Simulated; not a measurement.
# LiCdBO$_{3}$: reading a single point

```yaml
crystal:
  lattice:
    - [2.01943, 4.15977, 2.70158]
    - [6.28696, -0.04782, 0.01862]
    - [-0.05095, 0.12919, -5.38295]
  atoms:
    - { symbol: B, position: [0.19054, 0.73967, 0.93127] }
    - { symbol: B, position: [0.80725, 0.26364, 0.07387] }
    - { symbol: O, position: [0.36717, 0.81764, 0.84995] }
    - { symbol: O, position: [0.62624, 0.18189, 0.13509] }
    - { symbol: O, position: [0.26948, 0.70197, 0.22813] }
    - { symbol: O, position: [0.73073, 0.30164, 0.78256] }
    - { symbol: Li, position: [0.42717, 0.33396, 0.36565] }
    - { symbol: Li, position: [0.57284, 0.66449, 0.63991] }
    - { symbol: Cd, position: [0.16071, 0.23186, 0.73812] }
    - { symbol: Cd, position: [0.84855, 0.76510, 0.26035] }
    - { symbol: O, position: [0.05030, 0.31990, 0.28989] }
    - { symbol: O, position: [0.95859, 0.68340, 0.71464] }
```

Method: r2SCAN, no spin polarisation; PAW, plane waves to 500 eV, 4×3×4 (shifted by 0.5, 0.5, 0.5 steps) mesh, fermi-dirac occupations (width 0.0102 eV), atoms fixed.

Q: What is the formation energy?

A: -2.10 eV an atom against the elements' usual phases (free molecules for gases, crystals otherwise, with no correction for O₂ or N₂), so it is bound against them; other compounds may still compete. Relaxing would lower it.

Q: What does the stress say?

A: The pressure is -9.8 GPa (compression positive), so with the atoms held at these fractions the cell would first shrink; the forces are large, so a full relaxation may end otherwise. The principal stresses -13.0, -11.2, -5.4 GPa differ, so its shape would change too.

Q: Which orbitals make up the band edges?

A: Within 0.7 eV of the edges, the states project mainly on O p (94 %) below the gap and on Cd s (40 %), Li s (20 %) and O s (18 %) above it.

Q: Is there a gap, and of what kind?

A: The gap on the k mesh is 3.17 eV; the mesh may miss the band edges, so the true gap of this level can be smaller.

Q: Where is the largest force?

A: The largest is on O5: 1.93 eV/Å, components (0.07, -0.49, 1.86). It makes 2° with the line to a nearest neighbour, B1 at 1.44 Å, pointing towards it.

Origin: a known structure type with other elements, at an estimated volume, so it need not be a known compound. Caveats: an odd or shifted mesh can miss the band edges, so this level's true gap may be smaller; atoms or cell far from equilibrium.

Run time: the run behind this (12 atoms in its input) took 53 s on one thread (processor not recorded). The command was `dft run input.yaml --threads 1 --pin off --max-ram 2560MiB --backend cpu --events-out ev --progress --plain --runs-dir out`. The program was a development build.
